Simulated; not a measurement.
A scan (energy against volume; even scaling of the relaxed cell, symmetry kept) gave these values. Method: PBE (plane waves to 420 eV, PAW, scalar-relativistic).

The bulk modulus B₀ (third-order Birch-Murnaghan fit) is 66.5 GPa, the pressure derivative B₀′ (fit) comes out as 4.8 and the equilibrium volume of the fit is 18.01 Å³/atom.

### Question
Of these crystals, all scanned alike, which one is it?
A) hypothetical Ir (diamond)
B) PbF₂ (fluorite)
C) PtSb₂ (space group Pa-3)

### Answer
B, PbF₂ (fluorite). The others have, for the bulk modulus: PtSb2 104 GPa, Ir 184 GPa

All were relaxed with their symmetry unable to fall. At this level the bands of PtSb2 touch or barely overlap; measurements give the solid a gap. Ir is run without spin polarisation. Ir was placed on the diamond prototype; in this space group it isn't among the measured cells at hand, so it is a hypothetical phase, unless it forms under other conditions; the measured ambient cells at hand have space group No. 225. PtSb2 is run without spin polarisation. Spin-orbit coupling is left out.

(Under strain, the slope of the energy per volume gives the stress and its curvature an elastic modulus.)
